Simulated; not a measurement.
Input:

Input:
```yaml
crystal:
  lattice:
    - [4.0683196598, 0.0, 0.0]
    - [0.0, 7.7976950153, 0.0]
    - [0.0, 0.0, 41.0]
  periodic: [true, true, false]
  atoms:
    - { symbol: H, position: [0.0, 0.6074808054, 0.4213299529] }
    - { symbol: Ge, position: [0.0, 0.7043963528, 0.4543937302] }
    - { symbol: H, position: [0.0, 0.0741099996, 0.4114048273] }
    - { symbol: Ge, position: [0.0, 0.019697091, 0.4478159947] }
    - { symbol: Ge, position: [0.5, 0.6407594379, 0.4868921533] }
    - { symbol: Ge, position: [0.5, 0.1059852102, 0.477497875] }
    - { symbol: Ge, position: [0.5, 0.8940147898, 0.522502125] }
    - { symbol: Ge, position: [0.5, 0.3592405621, 0.5131078467] }
    - { symbol: H, position: [0.0, 0.9258900004, 0.5885951727] }
    - { symbol: Ge, position: [0.0, 0.980302909, 0.5521840053] }
    - { symbol: H, position: [0.0, 0.3925191946, 0.5786700471] }
    - { symbol: Ge, position: [0.0, 0.2956036472, 0.5456062698] }
kpoints:
  mp_grid: { grid: [8, 4, 1] }
basis: { xc_grid: 2 }
hamiltonian:
  xc: pbe
  pseudopotentials: { kind: paw }
scf:
  occupations: { method: gaussian, width: 0.005 }
relax:
  f_tol: 0.005
  max_steps: 150
output:
  eigenvalues: true
  stress: true
  write_potential: true
  volumetric_format: []
```

Output (shortened):

```
WARN output.stress: scf.convergence.dr2_threshold = 2.5e-8 eV (the default of a walk held to its f_tol) is looser than the 1.2e-9 eV advised for a printed …
Pseudopotential: H, paw, valence charge 1
Pseudopotential: Ge, paw, valence charge 14
Functional definition: PBE
Crystal: 12 atoms, lattice volume = 1300.664 Å³
Basis set: ecut = 420 eV, 25403 PW (Γ), exchange–correlation on 60×108×576 points (8 copies of the dense FFT grid, shifted against one another)
Bands: 70, of which v1, the nominal top of the filled ones, is band 58 counted from 1 (57 counted from 0)
Symmetry: 4 space group operations
Space group: P2/m (ITA 10), of the structure as read, at distance tolerance 1.1e-4 Å
k-points: 15 of 32
SCF iter   1: F=—  HF=-34421.948020 eV  |F-HF|=—  |Δ(HF+E_count)|=         —  Δρ=6.84e-4  dr2=3.13e-2  ethr=1.77e-3  ⟨swp⟩=9.1  Hψ=4665  notcnv=0  defer=10
preconditioner: auto → Resta (q_TF=auto, 1.824 Å⁻¹)
SCF iter   2: F=—  HF=-34421.941783 eV  |F-HF|=—  |Δ(HF+E_count)|=   6.24e-3  Δρ=6.09e-4  dr2=1.60e-2  ethr=2.70e-5  ⟨swp⟩=5.0  Hψ=2594  notcnv=0  defer=95
SCF iter   3: F=—  HF=-34421.938944 eV  |F-HF|=—  |Δ(HF+E_count)|=   2.84e-3  Δρ=2.27e-4  dr2=1.23e-3  ethr=1.38e-5  ⟨swp⟩=3.5  Hψ=1336  notcnv=0  defer=95
SCF iter   4: F=—  HF=-34421.939575 eV  |F-HF|=—  |Δ(HF+E_count)|=   6.31e-4  Δρ=1.02e-4  dr2=1.31e-4  ethr=1.06e-6  ⟨swp⟩=3.0  Hψ=2098  notcnv=0  defer=95
SCF iter   5: F=—  HF=-34421.939749 eV  |F-HF|=—  |Δ(HF+E_count)|=   1.73e-4  Δρ=3.93e-5  dr2=1.41e-5  ethr=1.13e-7  ⟨swp⟩=2.7  Hψ=1989  notcnv=0  defer=95
SCF iter   6: F=—  HF=-34421.939763 eV  |F-HF|=—  |Δ(HF+E_count)|=   1.40e-5  Δρ=2.38e-5  dr2=2.22e-5  ethr=1.22e-8  ⟨swp⟩=3.0  Hψ=2032  notcnv=0  defer=95
iter 7 did not close the SCF: its close was put off until two iterations running show no level that it waits for move by more than its bar …
SCF iter   7: F=-34421.939756 eV  HF=-34421.939756 eV  |F-HF|=2.99e-7  |Δ(HF+E_count)|=   6.53e-6  Δρ=7.42e-6  dr2=3.65e-7  ethr=5.39e-10  ⟨swp⟩=24.7  Hψ=11124  notcnv=0
iter 8 did not close the SCF: its close was put off until two iterations running show no level that it waits for move by more than its bar …
SCF iter   8: F=-34421.939756 eV  HF=-34421.939756 eV  |F-HF|=4.66e-9  |Δ(HF+E_count)|=   6.60e-8  Δρ=2.09e-6  dr2=8.54e-8  ethr=3.15e-10  ⟨swp⟩=11.3  Hψ=7631  notcnv=0
SCF iter   9: F=-34421.939756 eV  HF=-34421.939756 eV  |F-HF|=1.12e-8  |Δ(HF+E_count)|=   4.43e-8  Δρ=5.21e-7  dr2=4.68e-9  ethr=7.36e-11  ⟨swp⟩=10.2  Hψ=6688  notcnv=0
SCF 1 converged in 9 iterations: F = -34421.939756 eV  dr2 = 4.68e-9
relax step   1: F+E_penalty+E_count = -34421.93975625 eV  Δ(F+E_penalty+E_count) = +0.000e0 eV  max|allowed force component| = 1.241e-1 eV/Å  Δτ_max = 0.0000 Å  (9 SCF iters, dr2 threshold 6.25e-7 eV, accepted)
Crystal: 12 atoms, lattice volume = 1300.664 Å³
iter 1 solved again at ethr=5.14e-6 eV; its pass at ethr=3.10e-3 eV (dr2=5.96e-3 eV) is discarded
SCF iter   1: F=—  HF=-34421.945312 eV  |F-HF|=—  |Δ(HF+E_count)|=         —  Δρ=8.87e-4  dr2=6.28e-3  ethr=5.14e-6  ⟨swp⟩=3.0  Hψ=3038  notcnv=0  defer=95
preconditioner: auto → Resta (q_TF=auto, 1.824 Å⁻¹)
SCF iter   2: F=—  HF=-34421.944350 eV  |F-HF|=—  |Δ(HF+E_count)|=   9.62e-4  Δρ=3.87e-4  dr2=1.06e-3  ethr=5.14e-6  ⟨swp⟩=3.0  Hψ=1368  notcnv=0  defer=95
SCF iter   3: F=—  HF=-34421.944367 eV  |F-HF|=—  |Δ(HF+E_count)|=   1.71e-5  Δρ=1.54e-4  dr2=4.39e-4  ethr=9.15e-7  ⟨swp⟩=3.1  Hψ=1527  notcnv=0  defer=95
SCF iter   4: F=—  HF=-34421.944502 eV  |F-HF|=—  |Δ(HF+E_count)|=   1.35e-4  Δρ=3.28e-5  dr2=2.31e-5  ethr=3.79e-7  ⟨swp⟩=3.0  Hψ=1429  notcnv=0  defer=95
SCF iter   5: F=—  HF=-34421.944500 eV  |F-HF|=—  |Δ(HF+E_count)|=   2.46e-6  Δρ=1.05e-5  dr2=1.54e-6  ethr=1.99e-8  ⟨swp⟩=3.1  Hψ=1460  notcnv=0  defer=95
SCF iter   6: F=-34421.944500 eV  HF=-34421.944500 eV  |F-HF|=3.07e-8  |Δ(HF+E_count)|=   1.97e-7  Δρ=3.40e-6  dr2=1.40e-7  ethr=8.29e-10  ⟨swp⟩=23.6  Hψ=9993  notcnv=0
SCF 2 converged in 6 iterations: F = -34421.944500 eV  dr2 = 1.40e-7
relax step   2: F+E_penalty+E_count = -34421.94450019 eV  Δ(F+E_penalty+E_count) = -4.744e-3 eV  max|allowed force component| = 3.122e-2 eV/Å  Δτ_max = 0.0290 Å  (6 SCF iters, dr2 threshold 9.62e-7 eV, accepted)
Crystal: 12 atoms, lattice volume = 1300.664 Å³
SCF iter   1: F=—  HF=-34421.944770 eV  |F-HF|=—  |Δ(HF+E_count)|=         —  Δρ=3.39e-4  dr2=8.38e-4  ethr=8.33e-6  ⟨swp⟩=3.3  Hψ=1780  notcnv=0  defer=95
preconditioner: auto → Resta (q_TF=auto, 1.824 Å⁻¹)
SCF iter   2: F=—  HF=-34421.944637 eV  |F-HF|=—  |Δ(HF+E_count)|=   1.32e-4  Δρ=1.60e-4  dr2=1.58e-4  ethr=7.22e-7  ⟨swp⟩=2.0  Hψ=1475  notcnv=0  defer=95
SCF iter   3: F=—  HF=-34421.944637 eV  |F-HF|=—  |Δ(HF+E_count)|=   4.36e-7  Δρ=2.79e-5  dr2=3.90e-5  ethr=1.36e-7  ⟨swp⟩=2.9  Hψ=1253  notcnv=0  defer=95
SCF iter   4: F=—  HF=-34421.944840 eV  |F-HF|=—  |Δ(HF+E_count)|=   2.02e-4  Δρ=1.17e-5  dr2=5.18e-6  ethr=3.36e-8  ⟨swp⟩=3.4  Hψ=1627  notcnv=0  defer=95
SCF iter   5: F=—  HF=-34421.944839 eV  |F-HF|=—  |Δ(HF+E_count)|=   7.78e-7  Δρ=3.89e-6  dr2=1.64e-7  ethr=4.47e-9  ⟨swp⟩=2.5  Hψ=1211  notcnv=0  defer=95
SCF iter   6: F=-34421.944839 eV  HF=-34421.944839 eV  |F-HF|=7.22e-9  |Δ(HF+E_count)|=   3.14e-8  Δρ=1.11e-6  dr2=1.76e-8  ethr=5.25e-11  ⟨swp⟩=20.9  Hψ=9079  notcnv=0
SCF 3 converged in 6 iterations: F = -34421.944839 eV  dr2 = 1.76e-8
relax step   3: F+E_penalty+E_count = -34421.94483879 eV  Δ(F+E_penalty+E_count) = -3.386e-4 eV  max|allowed force component| = 1.218e-2 eV/Å  Δτ_max = 0.0120 Å  (6 SCF iters, accepted)
Crystal: 12 atoms, lattice volume = 1300.664 Å³
SCF iter   1: F=—  HF=-34421.944706 eV  |F-HF|=—  |Δ(HF+E_count)|=         —  Δρ=1.05e-4  dr2=8.15e-5  ethr=6.45e-7  ⟨swp⟩=3.0  Hψ=1775  notcnv=0  defer=95
preconditioner: auto → Resta (q_TF=auto, 1.824 Å⁻¹)
SCF iter   2: F=—  HF=-34421.944738 eV  |F-HF|=—  |Δ(HF+E_count)|=   3.14e-5  Δρ=4.90e-5  dr2=1.66e-5  ethr=7.03e-8  ⟨swp⟩=2.0  Hψ=1393  notcnv=0  defer=95
SCF iter   3: F=—  HF=-34421.944908 eV  |F-HF|=—  |Δ(HF+E_count)|=   1.70e-4  Δρ=1.59e-5  dr2=1.22e-5  ethr=1.43e-8  ⟨swp⟩=3.5  Hψ=1689  notcnv=0  defer=95
SCF iter   4: F=—  HF=-34421.944905 eV  |F-HF|=—  |Δ(HF+E_count)|=   2.78e-6  Δρ=3.54e-6  dr2=1.05e-7  ethr=1.05e-8  ⟨swp⟩=2.1  Hψ=1166  notcnv=0  defer=95
SCF iter   5: F=-34421.944905 eV  HF=-34421.944905 eV  |F-HF|=5.72e-9  |Δ(HF+E_count)|=   4.73e-8  Δρ=9.50e-7  dr2=1.96e-8  ethr=2.16e-11  ⟨swp⟩=18.7  Hψ=8877  notcnv=0
SCF 4 converged in 5 iterations: F = -34421.944905 eV  dr2 = 1.96e-8
relax step   4: F+E_penalty+E_count = -34421.94490536 eV  Δ(F+E_penalty+E_count) = -6.657e-5 eV  max|allowed force component| = 1.874e-3 eV/Å  Δτ_max = 0.0029 Å  (5 SCF iters, accepted)
WARN: The output density's exchange-correlation potential varies sharply where the density is thin …
the relaxation is at rest under the 4 symmetry operations that the run kept from its start: a minimum is not shown …
SCF converged after 5 iterations
Stability not checked: this state was not tested for a lower state beside it, because too few of the mixer's solves of this state at the end of the SCF gave a …
Free energy (F): -34421.944905 eV
Harris-Foulkes:  -34421.944905 eV  (|F-HF|=5.72e-9)
Internal energy: -34421.944905 eV  (E = F + TS)
E sigma→0 (E₀):  -34421.944905 eV
Fermi energy:    -4.128324 eV
--- Per-component energies (eV) ---
  E_band       = -2647.781576
  E_kinetic    = 940.314951
  E_local      = -341029.947307  (includes V_loc(G=0)·N_el)
  E_nonlocal   = 3357.029632
  E_hartree    = 168577.751079
  E_xc         = -636.656555
  E_vxc        = -558.106767  (∫ρ·V_xc dr)
  E_paw        = -16164.622431  (= ΣΔE_a)
  E_vpaw       = -2512.591248  (= ΣTr[D̂ρ^β])
  E_aug_tail   = -0.002041  (compensation charges beyond the density's cutoff)
  E_ewald      = 150534.187768
  E_smearing   =  0.000000  (= −TS)
  E_closure    =  0.000000  (closes the sum)
  Σ components = -34421.944905   (vs F -34421.944905, Δ=0.00e0)
  [band-id]    e_kinetic+e_local+e_nonlocal+2·e_hartree+e_vxc+e_vpaw+e_augmentation_tail = -2647.800623   (vs E_band -2647.781576, Δ=-1.90e-2)
--- Forces (eV/Å), atoms counted from 1 ---
  atom   1  H      0.00000000     0.00073132    -0.00000031
  atom   2  Ge     0.00000000    -0.00032428     0.00033088
  atom   3  H      0.00000000     0.00020759    -0.00023230
  atom   4  Ge     0.00000000    -0.00032657     0.00135452
  atom   5  Ge     0.00000000     0.00089614    -0.00165092
  atom   6  Ge     0.00000000     0.00187402    -0.00125677
  atom   7  Ge     0.00000000    -0.00187402     0.00125677
  atom   8  Ge     0.00000000    -0.00089614     0.00165092
  atom   9  H      0.00000000    -0.00020759     0.00023230
  atom  10  Ge     0.00000000     0.00032657    -0.00135452
  atom  11  H      0.00000000    -0.00073132     0.00000031
  atom  12  Ge     0.00000000     0.00032428    -0.00033088
  max |Σ_I F_I| component: 2.17e-19 eV/Å
--- 2D stress c σ (N/m, compression-positive) ---
        0.013891       0.000000       0.000000
        0.000000       0.526134       0.000000
        0.000000       0.000000       0.000000
  P = ½ c Tr σ = 0.2700 N/m
--- Band table (eV; the first three rows and the last of 15) ---
  k-point 0: bands = ["-28.9348", "-28.9334", "-28.9301", "-28.9139", "-28.9098", "-28.8845", "-28.8790", "-28.8766", "-28.8716", "-28.8333", "-28.8322", "-28.8304", "-28.8301", "-28.8288", "-28.8234", "-28.8076", "-28.8035", "-28.7886", "-28.7781", …
  k-point 1: bands = ["-28.9359", "-28.9335", "-28.9287", "-28.9151", "-28.9110", "-28.8877", "-28.8803", "-28.8763", "-28.8615", "-28.8448", "-28.8363", "-28.8313", "-28.8261", "-28.8216", "-28.8203", "-28.8062", "-28.8015", "-28.7893", "-28.7808", …
  k-point 2: bands = ["-28.9370", "-28.9337", "-28.9269", "-28.9162", "-28.9127", "-28.8921", "-28.8765", "-28.8742", "-28.8549", "-28.8531", "-28.8396", "-28.8296", "-28.8282", "-28.8181", "-28.8167", "-28.8041", "-28.7980", "-28.7910", "-28.7845", …
  k-point 14: bands = ["-28.9556", "-28.9432", "-28.9304", "-28.9286", "-28.9054", "-28.8853", "-28.8730", "-28.8677", "-28.8556", "-28.8550", "-28.8422", "-28.8365", "-28.8206", "-28.8143", "-28.8009", "-28.7935", "-28.7852", "-28.7846", "-28.7812", …
  ° read free of the cell's end (the report's vacuum.weakly_bound_levels)
--- Relaxed structure (4 steps of the walk, 4 accepted, 0 SCFs on fresh bases) ---
  F+E_penalty+E_count = -34421.94490536 eV   max|allowed force component| = 1.874e-3 eV/Å
  cell:  # Å, volume = 1300.6642 Å³
    - [4.0683196598, 0.0, 0.0]
    - [0.0, 7.7976950153, 0.0]
    - [0.0, 0.0, 41.0]
  atoms:
    - { symbol: H, position: [0.0, 0.605203245768849, 0.42099571283484255] }
    - { symbol: Ge, position: [0.0, 0.703293341148912, 0.45403015641854216] }
    - { symbol: H, position: [0.0, 0.07824779341822033, 0.41143709360411446] }
    - { symbol: Ge, position: [0.0, 0.02162473385007017, 0.4477487213793224] }
    - { symbol: Ge, position: [0.5, 0.6401249132791363, 0.4865117885744316] }
    - { symbol: Ge, position: [0.5, 0.10692994720323493, 0.477559134899835] }
    - { symbol: Ge, position: [0.5, 0.8930700527967653, 0.5224408651001652] }
    - { symbol: Ge, position: [0.5, 0.35987508672086393, 0.5134882114255684] }
    - { symbol: H, position: [0.0, 0.9217522065817799, 0.5885629063958855] }
    - { symbol: Ge, position: [0.0, 0.97837526614993, 0.5522512786206776] }
    - { symbol: H, position: [0.0, 0.39479675423115124, 0.5790042871651575] }
    - { symbol: Ge, position: [0.0, 0.2967066588510883, 0.5459698435814578] }
```

Cost: around 7 core-minutes (rough) on shared cores.

This run is a variant of the relaxed cell: strain +0 % along x, -1 % along y, atoms relaxed.

The layer was typed in or built on a layer type; whether it exists free-standing was not checked. The strained cell keeps its size and symmetry.

Potentials: the later of the program's two PAW sets.

The program is a plane-wave DFT code.
